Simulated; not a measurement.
CoPtO$_{2}$ in space group R-3m (No. 166; Co on 3b, Pt on 3a, O on 6c), plane-wave PAW r²SCAN, all energies at zero smearing, with the estimated change up to a 700 eV cutoff added, with one set of potentials and settings (totals compare only within such a set). Cell of 4 atoms (1 Co, 1 Pt, 2 O): -18804.623 eV.

```json
[
 {"element": "Co", "reference phase": "Fm-3m, 1 atoms in the cell, spin-polarised", "E (eV/atom)": "-5131.5584"},
 {"element": "Pt", "reference phase": "Fm-3m, 1 atoms in the cell", "E (eV/atom)": "-12536.7848"},
 {"element": "O", "reference phase": "C2/m, 4 atoms in the cell, spin-polarised", "E (eV/atom)": "-566.0281"}
]
```

Formation energy per atom, worked out: (-18804.623 − 1×(-5131.5584) − 1×(-12536.7848) − 2×(-566.0281))/4 = -1.056 eV/atom (-102 kJ per mol of atoms), at 0 K, without zero-point energy or fitted corrections.

Symmetry was held in the r²SCAN relaxation. The run is not spin-polarised. No Hubbard U is applied. The references are the lowest solids computed at this level, not always the standard phases (solids in place of the gases). Spin–orbit coupling is left out wherever it is not named.

Potentials: the later of the program's two PAW sets.
